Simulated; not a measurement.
**LiAg3: distorted cells**

Level of theory: DFT PBEsol, scalar-relativistic, plane waves, PAW.

Plane waves to 420 eV, a k mesh through Γ of 10×10×10 on the computed 4-atom cell and Gaussian smearing (0.10 eV); no spin polarisation.

Reference cell:

```xyz
4
Lattice="4.0451 0.0000 0.0000 0.0000 4.0451 0.0000 0.0000 0.0000 4.0451" Properties=species:S:1:pos:R:3 pbc="T T T"
Li    0.0000    0.0000    0.0000
Ag    0.0000    2.0226    2.0226
Ag    2.0226    0.0000    2.0226
Ag    2.0226    2.0226    0.0000
```

Each variant moves atoms of this cell by the vectors given, if any (Å), and then applies a symmetric strain (tensor components, Cartesian axes). The reference cell isn't relaxed at this level. Energies are per atom at zero smearing, counted from the lowest variant. Pressure is positive in compression.

1. no strain; moves: Li1 (0.000, 0.000, 0.090)
2. no strain; moves: Ag2 (0.090, 0.000, 0.000)
3. strain (xx yy zz yz xz xy, %) -7.94 1.06 1.06 -2.58 5.57 -5.57; moves: Li1 (0.068, 0.169, -0.169); Ag2 (0.088, 0.001, -0.001); Ag3 (-0.078, -0.272, -0.101); Ag4 (-0.078, 0.101, 0.272)
4. strain (xx yy zz yz xz xy, %) 0.59 0.59 0.59 0.00 0.00 0.00

| variant | ΔE (meV/atom) | P (GPa) | largest force (eV/Å) | space group |
| --- | --- | --- | --- | --- |
| 1 | 0.0 | -2.75 | 0.19 | P4mm |
| 2 | 3.9 | -2.51 | 0.53 | P4mm |
| 3 | 565.9 | 22.76 | 7.33 | Cm |
| 4 | 4.2 | -3.97 | 0.00 | Pm-3m |

Run times: 4 timed runs behind this (PBEsol single point; inputs of 4 atoms) took 4 to 33 s of wall time each, on one thread (processor not recorded). The program was a development build.
